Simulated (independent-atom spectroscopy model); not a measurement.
## X-ray reflectivity of Be / SiC

Simulated: specular X-ray reflectivity by Parratt recursion with Névot-Croce roughness and Henke factors; no beam divergence or background; θ is the grazing angle of incidence, not 2θ. Photon energy 8047.8 eV; layers from the top.

```csv
layer,density (g/cm³),thickness (nm),roughness of its top (nm)
Be,1.6,3.51,0.33
SiC,3.21,substrate,0.6
```

```
θ (°)  log₁₀ R
  0.1     0.00
 0.15    -0.01
  0.2    -0.01
 0.25    -0.04
  0.3    -1.06
 0.35    -1.64
  0.4    -2.10
 0.45    -2.53
  0.5    -2.97
 0.55    -3.45
  0.6    -4.01
 0.65    -4.61
  0.7    -4.58
 0.75    -4.29
  0.8    -4.10
 0.85    -4.00
  0.9    -3.95
 0.95    -3.93
    1    -3.94
 1.05    -3.97
  1.1    -4.01
 1.15    -4.07
  1.2    -4.14
 1.25    -4.23
  1.3    -4.32
 1.35    -4.43
  1.4    -4.55
 1.45    -4.68
  1.5    -4.82
 1.55    -4.99
  1.6    -5.17
 1.65    -5.36
  1.7    -5.59
 1.75    -5.83
  1.8    -6.07
 1.85    -6.27
  1.9    -6.36
 1.95    -6.32
    2    -6.24
 2.05    -6.16
```

The reflectivity stays below one half from 0.3° on. Away from its ends the grid shows 2 minima deeper than 0.02 in log₁₀ R, and log₁₀ R is -6.2 at 2.05°.
